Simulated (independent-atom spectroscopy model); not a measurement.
# Electron backscattering and penetration of CaSnF₆

Material: CaSnF₆, density 3.186 g/cm³ (from a DFT-relaxed cell). Monte Carlo simulation with 6000 electron tracks, free-atom Dirac elastic cross sections and the Joy-Luo stopping power; no straggling, secondaries or channelling.

Beam tilt 45° from the normal.

| beam (keV) | backscatter coefficient | mean exit energy / beam energy | depth holding 99 % of tracks (nm) | median deposition depth (nm) | radius holding 90 % of exits (nm) |
| --- | --- | --- | --- | --- | --- |
| 20 | 0.38 | 0.72 | 2700 | 780 | 1700 |
| 25 | 0.38 | 0.72 | 3900 | 1100 | 2500 |
| 50 | 0.39 | 0.73 | 13000 | 3700 | 8300 |

Run: 2.5 s of CPU time on 1 thread of Intel(R) Xeon(R) Processor @ 2.60GHz (shared host), peak memory 0.87 GiB.
